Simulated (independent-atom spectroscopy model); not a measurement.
## Electron backscattering and penetration of Dy₂Ge₅Ir₃

Material: Dy₂Ge₅Ir₃, density 11.454 g/cm³ (from a DFT-relaxed cell). Monte Carlo simulation with 6000 electron tracks, free-atom Dirac elastic cross sections and the Joy-Luo stopping power; no straggling, secondaries or channelling.

Beam tilt 70° from the normal.

| beam (keV) | backscatter coefficient | mean exit energy / beam energy | depth holding 99 % of tracks (nm) | median deposition depth (nm) | radius holding 90 % of exits (nm) |
| --- | --- | --- | --- | --- | --- |
| 3 | 0.63 | 0.79 | 44 | 8.9 | 26 |
| 15 | 0.66 | 0.85 | 490 | 120 | 260 |
| 25 | 0.66 | 0.85 | 1100 | 280 | 580 |

Run: 0.94 s of CPU time on 1 thread of Intel(R) Xeon(R) Processor @ 2.60GHz (shared host), peak memory 0.87 GiB.
